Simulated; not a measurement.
K₂LiCuF₆:
```cif
data_CuF6K2Li
_chemical_formula_sum 'K2 Li1 Cu1 F6'
_space_group_name_H-M_alt 'P 1'
_space_group_IT_number 1
_cell_length_a 5.58465
_cell_length_b 5.58465
_cell_length_c 5.58465
_cell_angle_alpha 60.000
_cell_angle_beta 60.000
_cell_angle_gamma 60.000
loop_
_space_group_symop_operation_xyz
  'x, y, z'
loop_
_atom_site_label
_atom_site_type_symbol
_atom_site_fract_x
_atom_site_fract_y
_atom_site_fract_z
_atom_site_occupancy
K1 K 0.25000 0.25000 0.25000 1
K2 K 0.75000 0.75000 0.75000 1
Li1 Li 0.50000 0.50000 0.50000 1
Cu1 Cu 0.00000 0.00000 0.00000 1
F1 F 0.75989 0.24011 0.24011 1
F2 F 0.24011 0.75989 0.75989 1
F3 F 0.24011 0.75989 0.24011 1
F4 F 0.75989 0.24011 0.75989 1
F5 F 0.24011 0.24011 0.75989 1
F6 F 0.75989 0.75989 0.24011 1
```
The run started spin-polarised and ended ferromagnetic.

This is the r²SCAN-relaxed structure.

**Question.** All from the unnamed program at the r²SCAN level (PAW), unless another level is named. Give the electron effective mass.

**Answer.** 2.6, 2.6, 3.0 mₑ (principal values).

**Question.** And the hole effective mass, band 1 of 2 at the edge?

**Answer.** 5.0 along [110], 2.5 along [111] (mₑ); this heavier band is nearly flat along [100].

**Question.** Next, the conduction-band minimum?

**Answer.** at X (3 equivalent valleys).

**Question.** Give the valence-band maximum.

**Answer.** at Γ.

Space group Fm-3m. The workflow started from a Materials Project entry (that database holds measured and hypothetical structures alike); the Crystallography Open Database copy checked does not list it. Its standing as an ambient phase is unchecked. Symmetry was held in the r²SCAN relaxation; whether a distortion lowers the energy is not shown. Magnetic state: ferromagnetic, not a proven ground state: of 3 collinear starts compared on coarse meshes, the two antiferromagnetic ones lay marginally lower in energy, which was treated as a tie. The edges and masses are those of the ferromagnet. Other orbital occupations within this spin state were not tried. No Hubbard U is applied.

Potentials: the later of the program's two PAW sets.

Edges and masses are those of Kohn–Sham bands, whose gap is no quasiparticle gap.
